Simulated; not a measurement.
Relaxed TaC (rock salt):

```xyz
4
Lattice="0.0000 4.4759 4.4759 2.2379 0.0000 2.2379 2.2379 2.2379 0.0000" Properties=species:S:1:pos:R:3 pbc="T T T"
C      0.0000     0.0000     0.0000
C      2.2379     2.2379     4.4759
Ta     2.2379     2.2379     2.2379
Ta     2.2379     4.4759     4.4759
```

The atoms are displaced by Q × the pattern below (from a DFPT mode at L = (0.5, 0.0, 0.0), largest move 1; Q in Å), at fixed cell. (q is in reciprocal vectors of the primitive cell; the cell shown is doubled to hold the pattern.)

```
atom       x       y       z
----  ------  ------  ------
Ta3    0.577  -0.577  -0.577
Ta4   -0.577   0.577   0.577
```

Atoms not listed stay in place.

Calculation: PBE (plane waves to 420 eV, PAW, scalar-relativistic). k mesh 9×18×18 (Γ-centred), Fermi-Dirac smearing 0.05 eV. E stands for the smeared free energy. With partly filled bands, energies and forces of such displacements shift with the k mesh and the smearing. Spin-orbit coupling is left out, though Ta is heavy. TaC is run without spin polarisation. TaC was relaxed with its symmetry unable to fall. ΔE is measured from the undisplaced structure. The last digit holds for this mesh only.

| Q (Å) | ΔE (meV/cell) |
|---|---|
| -0.2800 | withheld |
| -0.2333 | 1357.4 |
| -0.1867 | 780.8 |
| -0.1400 | 377.8 |
| -0.0933 | 133.5 |
| -0.0467 | 22.8 |
| 0.0000 | 0.0 |
| 0.0467 | 22.8 |
| 0.0933 | 133.5 |
| 0.1400 | 377.8 |
| 0.1867 | 780.8 |
| 0.2333 | 1357.4 |
| 0.2800 | withheld |

Problem. Fit an even polynomial form (powers 2, 4, 6) to the given rows and predict ΔE at Q = 0.2800.

Solution. Least squares on the 11 given rows: ΔE = (12550)·Q² + (386600)·Q⁴ + (-2923000)·Q⁶, in meV/cell with Q in Å; root-mean-square residual 3.94 meV/cell. At 0.2800 the fit gives 1951.6 meV/cell; the calculation gives 2107.4 meV/cell, so the extrapolation is off by -155.8 (-7.4 %). The quadratic term alone would give 983.9 meV/cell.

(For displaced atoms, the force is minus the slope of the energy, and its curvature is a force constant, which sets phonon frequencies.)
